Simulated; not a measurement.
AlN:
```
CELL_PARAMETERS angstrom
      0.00000     2.02263     2.02263
      2.02263     0.00000     2.02263
      2.02263     2.02263     0.00000
ATOMIC_POSITIONS crystal
  Al 0.50000 0.50000 0.50000
  N  0.00000 0.00000 0.00000
```

Relaxed with PBEsol. Special points in fractions of this cell's reciprocal vectors: Γ (0.000, 0.000, 0.000); X (0.500, 0.000, 0.500); U (0.625, 0.250, 0.625); K (0.375, 0.375, 0.750); L (0.500, 0.500, 0.500); W (0.500, 0.250, 0.750).

### Question
List the band energies nearest the valence-band maximum at these points for PBEsol in a plane-wave PAW code.

### Answer
In eV from the valence-band maximum; about four levels below and three above (degenerate sets whole), none deeper than 8.9 eV; … stands for higher levels left out; points with the same levels are listed once.

| k | below | above |
|---|---|---|
| Γ | 0.00 0.00 0.00 | 5.63 … |
| X | -7.43 -2.82 -2.82 | 4.55 5.14 13.95 |
| U | -6.57 -5.50 -2.31 | 5.76 9.15 12.69 |
| L | -8.35 -1.09 -1.09 | 6.04 10.90 10.90 |
| W | -5.75 -5.75 -3.94 | 8.05 10.59 10.59 |

Space group Fm-3m (rock salt). This is a known high-pressure phase of the composition, computed here at zero pressure and temperature. Symmetry was held in the PBEsol relaxation; phonons on a q-mesh show no instability.

Potentials: the later of the program's two PAW sets.
